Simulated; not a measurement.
# InGaN2 and its competing phases

Method: DFT PBE, scalar-relativistic, plane waves, PAW. All cells share a 420 eV cutoff and Γ-centred k meshes spaced at most about 0.3 Å⁻¹ (about 0.25 or finer for metals, 2π included). No spin polarisation.

Formation energies are uncorrected and refer to the elements' standard structures at the same level (N₂ as a molecule).

Temperature and zero-point effects are left out.

The competitors are the elements and 7 reference phases of this chemical system (from databases or known types: GaN, In3Ga, In3GaN4, InGa, InGa3N, InGa3N4, InN), relaxed at the same level; other known phases may be missing.

The candidate was reached from: In and Ga ordered on rock salt sites.

```cif
data_structure
_symmetry_space_group_name_H-M 'P 1'
_symmetry_Int_Tables_number 1
_cell_length_a 3.2038
_cell_length_b 3.2038
_cell_length_c 4.5177
_cell_angle_alpha 90.000
_cell_angle_beta 90.000
_cell_angle_gamma 90.000
_cell_volume 46.37
loop_
_atom_site_label
_atom_site_type_symbol
_atom_site_fract_x
_atom_site_fract_y
_atom_site_fract_z
_atom_site_occupancy
In1 In 0.50000 0.50000 0.00000 1
Ga1 Ga 0.00000 0.00000 0.50000 1
N1 N 0.00000 0.00000 0.00000 1
N2 N 0.50000 0.50000 0.50000 1
```

The lowest competing mixture at this composition:

| phase | space group | source | share of atoms | ΔE_f (eV/atom) |
| --- | --- | --- | --- | --- |
| In | - | element | 0.2500 | -0.0017 |
| N₂ gas | - | element | 0.2500 | 0.000 |
| GaN | P6_3mc (No. 186) | Materials Project | 0.5000 | -0.443 |

The lowest database cell of In (-0.0017) lies slightly below the reference, hence the non-zero entry.

**Question.** What are the hull's energy here, the candidate's formation energy and its margin?

**Answer.** The hull lies at -0.222 eV/atom, the weighted sum of the last column. The candidate has 0.296 eV/atom, which is 0.52 eV/atom above it. The candidate matches no cell in the subsets of the Crystallography Open Database and the Materials Project at hand. Such a cell could exist only far from equilibrium.
